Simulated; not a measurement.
An input:

Input:
```yaml
crystal:
  lattice:
    - [-3.051190343, 3.051190343, 4.2978330501]
    - [3.051190343, -3.051190343, 4.2978330501]
    - [3.051190343, 3.051190343, -4.2978330501]
  atoms:
    - { symbol: Mg, position: [0.0, 0.0, 0.0] }
    - { symbol: Co, position: [0.3977199008, 0.3977199008, 0.6382451454] }
    - { symbol: Co, position: [0.6022800992, 0.2405252446, 0.0] }
    - { symbol: Co, position: [0.7594747554, 0.7594747554, 0.3617548546] }
    - { symbol: Co, position: [0.2405252446, 0.6022800992, 0.0] }
    - { symbol: Ge, position: [0.4600848727, 0.4600848727, 0.3315657192] }
    - { symbol: Ge, position: [0.5399151273, 0.8714808465, 0.0] }
    - { symbol: Ge, position: [0.1285191535, 0.1285191535, 0.6684342808] }
    - { symbol: Ge, position: [0.8714808465, 0.5399151273, 0.0] }
    - { symbol: Ge, position: [0.5, 0.0, 0.5] }
    - { symbol: Ge, position: [0.0, 0.5, 0.5] }
kpoints:
  mp_grid: { grid: [10, 10, 10] }
hamiltonian:
  xc: r2scan
  pseudopotentials: { paw: { folder: ./paw }, kind: paw }
scf:
  occupations: { method: gaussian, width: 0.05 }
relax:
  f_tol: 0.01
  max_steps: 60
  cell: { stress_tol: 0.015 }
output: { eigenvalues: true }
```

Problem. How many symmetry operations and irreducible k-points will the run report?

Solution. 8 operations, 102 of 1000 k-points.

Problem. With a cutoff of 500 eV, how many plane waves at Γ?

Solution. 4015.

It took about 30 core-minutes (a rough figure) on shared server cores.

Space group I-42m. The first step of the workflow began from a Materials Project structure, measured or hypothetical; the Crystallography Open Database copy checked does not list it. Whether it is the stable phase at ambient conditions was not checked. Symmetry was held in the r²SCAN relaxation; its stability against distortions is not shown here. The run is not spin-polarised.

Potentials: the earlier of the program's two PAW sets. The files were generated under PBE; for other functionals the program regenerates the frozen cores, and for LDA and PBEsol the local potential too.

The program is a plane-wave DFT code.
